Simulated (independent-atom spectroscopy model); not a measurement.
# Angle-resolved photoemission from 0.6 nm NbN on SiO₂

Model calculation of the angle-resolved photoelectron peak ratio of a uniform film on a substrate, with effective attenuation lengths from TPP-2M inelastic mean free paths (nominal band gaps) corrected for elastic scattering by the single-scattering albedo, Dirac-Hartree-Slater cross sections, magic-angle geometry in the dipole approximation. Angles are from the surface normal. Film NbN (7.89 g/cm³) on SiO₂ (2.2 g/cm³), photon energy 1486.7 eV, peaks Nb 3p3/2 (film) and O 1s (substrate).

Attenuation lengths: 1.50 nm for the film peak in the film, 1.30 nm for the substrate peak in the film and 2.59 nm in the substrate.

The ratio is R = R∞·[1 − exp(−d/(L_f cos θ))]/exp(−d/(L_s cos θ)), with L_f and L_s the first two lengths and R∞ = 1.113 the ratio of the bulk signals, which holds the third.

```csv
emission angle (°),film/substrate ratio
0,0.582
10,0.594
20,0.631
30,0.702
40,0.827
45,0.924
50,1.06
55,1.25
```
